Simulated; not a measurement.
Te2Ru:
```
CELL_PARAMETERS angstrom
      5.33406     0.00000     0.00000
      0.00000     6.44109     0.00000
      0.00000     0.00000     4.03926
ATOMIC_POSITIONS crystal
  Te 0.21966 0.36708 0.00000
  Te 0.78034 0.63292 0.00000
  Te 0.71966 0.13292 0.50000
  Te 0.28034 0.86708 0.50000
  Ru 0.00000 0.00000 0.00000
  Ru 0.50000 0.50000 0.50000
```

Relaxed with r²SCAN. Special points in fractions of this cell's reciprocal vectors: Γ (0.000, 0.000, 0.000); X (0.500, 0.000, 0.000); S (0.500, 0.500, 0.000); Y (0.000, 0.500, 0.000); Z (0.000, 0.000, 0.500); U (0.500, 0.000, 0.500); R (0.500, 0.500, 0.500); T (0.000, 0.500, 0.500).

List the band energies nearest the valence-band maximum at these points for r²SCAN in a plane-wave PAW code.

In eV from the valence-band maximum; about four levels below and three above (degenerate sets whole), none deeper than 8.9 eV; points with the same levels are listed once.

| k | below | above |
|---|---|---|
| Γ | -1.60 -1.45 -0.83 -0.68 | 1.02 1.17 2.52 |
| X | -1.22 -1.22 -0.35 -0.35 | 1.47 1.47 2.22 2.22 |
| S | -1.26 -1.26 -0.88 -0.88 | 1.15 1.15 2.40 2.40 |
| Y | -1.31 -1.31 -0.78 -0.78 | 0.81 0.81 2.67 2.67 |
| Z | -1.39 -1.39 -1.37 -1.37 | 1.34 1.34 1.77 1.77 |
| U | -1.35 -1.35 -1.20 -1.20 | 1.25 1.25 1.42 1.42 |
| R | -1.33 -1.33 -1.01 -1.01 | 1.17 1.17 2.19 2.19 |
| T | -2.07 -2.07 -1.36 -1.36 | 0.52 0.52 2.35 2.35 |

Space group Pnnm. The first step of the workflow began from a Materials Project structure, measured or hypothetical; the Crystallography Open Database files this formula in space group No. 58, but the cells were not matched. Its standing as an ambient phase is unchecked. Symmetry was held in the r²SCAN relaxation; its stability against distortions is not shown here. No spin polarisation was allowed. Spin–orbit coupling is left out wherever it is not named.

Potentials: the earlier of the program's two PAW sets.
